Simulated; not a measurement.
SnO:
```xyz
2
Lattice="1.6526 0.9541 3.7117 -1.6526 0.9541 3.7117 0.0000 -1.9082 3.7117" Properties=species:S:1:pos:R:3 pbc="T T T"
Sn     0.0000     0.0000     2.3816
O      0.0000     0.0000     8.7534
```

Relaxed with LDA. Special points in fractions of this cell's reciprocal vectors: Γ (0.000, 0.000, 0.000); T (0.500, 0.500, 0.500); H2 (0.789, 0.211, 0.500); H0 (0.500, -0.211, 0.211); L (0.500, 0.000, 0.000); S0 (0.355, -0.355, 0.000); S2 (0.645, 0.000, 0.355); F (0.500, 0.000, 0.500).

**Question.** List the band energies nearest the Fermi level at these points for DFT-LDA with PAW potentials.

**Answer.** In eV from the Fermi level; about four levels below and three above (degenerate sets whole), none deeper than 8.9 eV; … stands for higher levels left out; points with the same levels are listed once.

```
k                     below        above
--  -----------------------  -----------
Γ   -6.85 -3.40 -3.32 -3.32       3.48 …
T   -8.34 -3.27 -3.27 -1.00       0.76 …
H2  -7.42 -5.69 -4.43 -1.00  2.41 3.60 …
L   -4.17 -3.97 -0.12 -0.01       4.99 …
S0  -7.45 -5.81 -4.13 -1.12  2.27 3.45 …
F   -7.69 -4.86 -4.22 -2.35  2.22 4.66 …
```

Space group R3m. A made-up cell: these elements were put on the sites of a structure type; neither database checked (COD, Materials Project) lists it. It is not the phase usual at ambient conditions (space group No. 129). The cell was relaxed with LDA under the symmetry of its start; of distortions, only those at the zone centre were tested. The 15×15×15 k-mesh that set the Fermi level shows a gap of 0.17 eV. The Fermi level is unsure by some 0.05 eV, so the level at -0.01 eV at L may in truth be empty, and these levels don't settle whether the cell is a semimetal or a narrow-gap semiconductor. Scalar-relativistic: spin–orbit coupling is off unless named, which matters more the heavier the elements.

Potentials: the later of the program's two PAW sets.
